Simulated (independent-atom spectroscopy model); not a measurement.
Calculated: angle-resolved photoelectron peak ratio of a uniform film on a substrate, with effective attenuation lengths from TPP-2M inelastic mean free paths (nominal band gaps) corrected for elastic scattering by the single-scattering albedo, Dirac-Hartree-Slater cross sections, magic-angle geometry in the dipole approximation. Angles are from the surface normal. Film MoSe₂ (6.2 g/cm³) on GaAs (5.32 g/cm³), photon energy 9251.7 eV, peaks Se 2s (film) and As 2s (substrate).

Attenuation lengths: 9.47 nm for the film peak in the film, 9.61 nm for the substrate peak in the film and 11.0 nm in the substrate.

Question: The model is R = R∞·[1 − exp(−d/(L_f cos θ))]/exp(−d/(L_s cos θ)), with L_f and L_s the lengths of the film and substrate peaks in the film, and R∞ = 1.251 the ratio of the two bulk signals. How thick is the film?

```
emission angle (°)  film/substrate ratio
                 0                  8.82
                10                  9.15
                20                  10.3
                30                  12.6
                40                  17.7
                45                  22.6
                50                  30.7
                55                  46.0
```

Answer: d = 20 nm. At normal emission 1 − exp(−d/L_f) = 0.879 and exp(−d/L_s) = 0.125, which gives R ≈ 8.82.
